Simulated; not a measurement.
**Data sheet: Co3Si (DFT)**

Co3Si:
```yaml
crystal:
  lattice:
    - [4.89157, 0.00000, 0.00000]
    - [-2.44579, 4.23622, 0.00000]
    - [0.00000, 0.00000, 3.90901]
  atoms:
    - { symbol: Co, position: [0.16646, 0.33293, 0.75000] }
    - { symbol: Co, position: [0.83354, 0.66707, 0.25000] }
    - { symbol: Co, position: [0.83354, 0.16646, 0.25000] }
    - { symbol: Co, position: [0.16646, 0.83354, 0.75000] }
    - { symbol: Co, position: [0.66707, 0.83354, 0.75000] }
    - { symbol: Co, position: [0.33293, 0.16646, 0.25000] }
    - { symbol: Si, position: [0.66667, 0.33333, 0.75000] }
    - { symbol: Si, position: [0.33333, 0.66667, 0.25000] }
```

Space group P6_3/mmc (No. 194); conventional cell a = b = 4.8916 Å, c = 3.9090 Å, α = β = 90.00°, γ = 120.00°.

Method: r²SCAN (plane waves, PAW). The cell and atoms are relaxed at this level. Other levels are named where they apply.

Cell and energy:

```json
{
  "volume_per_atom": "10.13 Å³",
  "density": "8.40 g/cm³",
  "Formation energy from the elements (no fitted shifts)": "-0.075 eV/atom"
}
```

Electronic structure:

```json
{
 "electronic_character": "metallic (no gap)",
 "Density of states at the Fermi level": "1.0 states/eV per atom (mean over ±0.08 eV)"
}
```

Mechanics:

```json
{
  "Bulk modulus (Birch–Murnaghan fit)": "275 GPa",
  "Pressure derivative B′": "4.6",
  "Elastic constants (relaxed ions, GPa)": "C11 = 474, C12 = 185, C13 = 157, C33 = 528, C44 = 79.3",
  "mechanical_stability": "stable (all eigenvalues of C positive)",
  "hill_bulk_and_shear_moduli": "275 and 119 GPa",
  "Young's modulus": "312 GPa",
  "Poisson's ratio": "0.31",
  "debye_temperature_from_the_elastic_constants": "580 K"
}
```

Charges:

```json
{
  "bader_charges": "Co -0.14, Si +0.42 e"
}
```

The first step of the workflow began from a Materials Project structure, measured or hypothetical; the Crystallography Open Database copy checked does not list it. Whether it is the stable phase at ambient conditions was not checked. The cell was relaxed with r²SCAN under the symmetry of its start; whether a distortion lowers the energy is not shown. The run is not spin-polarised. As this level gives no gap, shear constants depend on the k-mesh and smearing (Fermi–Dirac, 0.1 eV here). On the denser mesh and wider smearing of the elastic run this cell carries a stress of 0.4 GPa. The references are the lowest solids computed at this level, not always the standard phases.

Potentials: the later of the program's two PAW sets.
